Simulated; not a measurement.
How far is this Ti4Al from the hull?

Level of theory: DFT PBE, scalar-relativistic, plane waves, PAW. All cells share a 420 eV cutoff and Γ-centred k meshes spaced at most about 0.3 Å⁻¹ (about 0.25 or finer for metals, 2π included). No spin polarisation.

Energies over the elements count from the elements' standard structures at the same level, with no fitted energy shifts.

These are static total energies at zero pressure.

The competitors are the elements and 7 reference phases of this chemical system (from databases or known types: Ti2Al, Ti3Al, Ti3Al5, Ti5Al11, TiAl, TiAl2, TiAl3), relaxed at the same level; other known phases may be missing.

The candidate was reached from: MnGa4 type (Im-3m).

```cif
data_structure
_symmetry_space_group_name_H-M 'P 1'
_symmetry_Int_Tables_number 1
_cell_length_a 5.1000
_cell_length_b 5.1000
_cell_length_c 5.1000
_cell_angle_alpha 109.471
_cell_angle_beta 109.471
_cell_angle_gamma 109.471
_cell_volume 102.12
loop_
_atom_site_label
_atom_site_type_symbol
_atom_site_fract_x
_atom_site_fract_y
_atom_site_fract_z
_atom_site_occupancy
Ti1 Ti 0.00000 0.00000 0.50000 1
Ti2 Ti 0.00000 0.50000 0.00000 1
Ti3 Ti 0.50000 0.00000 0.00000 1
Ti4 Ti 0.50000 0.50000 0.50000 1
Al1 Al 0.00000 0.00000 0.00000 1
```

Problem. Is it stable, and against what?

Solution. Not stable. Its formation energy is 0.768 eV/atom. The lowest competing mixture at this composition is this:

| phase | space group | source | share of atoms | ΔE_f (eV/atom) |
| --- | --- | --- | --- | --- |
| Ti | - | element | 0.2000 | -0.0055 |
| Ti3Al | P6_3/mmc (No. 194) | COD | 0.8000 | -0.280 |

The lowest database cell of Ti (-0.0055) lies slightly below the reference, hence the non-zero entry.

The mixture lies at -0.225 eV/atom, and the candidate lies 0.99 eV/atom above it. The candidate matches no cell in the subsets of the Crystallography Open Database and the Materials Project at hand. A phase this far over the hull is unlikely to be made.
